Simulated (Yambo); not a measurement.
BSE-type run in Yambo on CdI2 (space group P6_3mc, No. 186), at zero momentum.

Quantum ESPRESSO step (PBEsol, PseudoDojo standard norm-conserving files, scalar-relativistic):
```
&CONTROL
  calculation = 'nscf'
  pseudo_dir = './pseudo'
  outdir = './out'
/
&SYSTEM
  ibrav = 0
  nat = 6
  ntyp = 2
  ecutwfc = 102.0
  ecutrho = 408.0
  occupations = 'fixed'
  force_symmorphic = .true.
  nbnd = 124
/
&ELECTRONS
  conv_thr = 6.000000000000001e-09
  diago_full_acc = .true.
  diago_thr_init = 1e-08
/
ATOMIC_SPECIES
Cd 112.4140 Cd.upf
I 126.9045 I.upf
CELL_PARAMETERS angstrom
  4.241309069101   0.000000000000   0.000000000000
 -2.120654534551   3.673081399143   0.000000000000
  0.000000000000   0.000000000000  13.639630076000
ATOMIC_POSITIONS crystal
Cd   0.333333333000   0.666666667000   0.499984723000
Cd   0.666666666333   0.333333333667   0.999984723000
I  -0.000000000000   0.000000000333   0.626799880800
I  -0.000000000000   0.000000000333   0.126799880800
I   0.666666666333   0.333333333667   0.373225396200
I   0.333333333000   0.666666667000   0.873225396200
K_POINTS automatic
6 6 2 0 0 0
```

Yambo input:
```
rim_cut
optics
bse
bss
dipoles
em1s
RandQpts= 1000000
RandGvec= 1 Ry
FFTGvecs= 40 Ry
Chimod= "HARTREE"
BSKmod= "SEX"
BSEmod= "resonant"
BSSmod= "hs"
BSENGexx= 15 Ry
BSENGBlk= 3 Ry
% KfnQP_E
 1.355 | 1.0 | 1.0 |
%
% BSEQptR
 1 | 1 |
%
% BSEBands
 23 | 44 |
%
% BEnRange
 0.0 | 10.1 | eV
%
% BDmRange
 0.15 | 0.15 | eV
%
BEnSteps= 202
% BLongDir
 1.0 | 0.0 | 0.0 |
%
BSHayTrs= -0.02
BSSNEig= 24
WRbsWF
% BndsRnXs
 9 | 118 |
%
NGsBlkXs= 3 Ry
% LongDrXs
 1.0 | 1.0 | 1.0 |
%
```

From the report:

The dimension is k points × valence × conduction bands = 72 × 12 × 10 = 8640.
```
   [SLEPC] Approach                          : Krylov-Schur
   [SLEPC] Number of requested eigenvalues   :  24
   [SLEPC] Number of eigenvalues        [NEV]:  24
    [K] Dimension                                    :   8640
    [K] Bands                                        :   23   44
    [K] Exchange res                                 : yes
    [K] Correlation res                              : yes
    [K] W interaction is bare                        : no
    [K] RL vectors exchange                          :  1389
    [K] RL vectors correlation                       :  141
    [W] Matrix size                                  :  141
    [W] Bands                                        :    9  118
    [W] Coulomb Cutoff                               : none
    [W] Hxc Kernel                                   : HARTREE
```

Spin-orbit coupling is not included.

Geometry relaxed with PBE+D3(BJ).

This is not the ordinary phase of the substance.
